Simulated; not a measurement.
ZrGe2P4:
```xyz
7
Lattice="3.6854 0.0000 0.0000 -1.8427 3.1916 0.0000 0.0000 0.0000 46.0000" Properties=species:S:1:pos:R:3 pbc="T T F"
P      0.0000     2.1278    18.1964
Ge     1.8427     1.0639    19.2019
P      1.8427     1.0639    21.4866
Zr     0.0000     0.0000    23.0000
P      0.0000     2.1278    24.5134
Ge     0.0000     2.1278    26.7981
P      1.8427     1.0639    27.8036
```
Free-standing layer in the xy plane with vacuum along z and no interaction between images.

Relaxed with r²SCAN+D4. Special points in fractions of this cell's reciprocal vectors: Γ (0.000, 0.000, 0.000); M (0.500, 0.000, 0.000); K (0.333, 0.333, 0.000).

List the band energies nearest the Fermi level at these points for r²SCAN+D4 with spin–orbit coupling (plane waves, PAW).

In eV from the Fermi level; about four levels below and three above (degenerate sets whole), none deeper than 8.9 eV; points with the same levels are listed once.

```
k                    below                above
-  -----------------------  -------------------
Γ  -1.52 -1.52 -1.41 -1.41  0.50 0.50 0.59 0.59
M  -0.52 -0.52 -0.29 -0.29  1.13 1.13 1.42 1.42
K  -1.90 -1.90 -1.82 -1.82  1.55 1.55 1.60 1.60
```

Space group P-3m1 (MA2Z4 (octahedral core, outer Z over the far inner Z)-type). The layer was typed in or built on a layer type; whether it exists free-standing was not checked. The cell was relaxed with r²SCAN+D4 under the symmetry of its start; whether a distortion lowers the energy is not shown. No spin polarisation was allowed.

Potentials: the later of the program's two PAW sets.
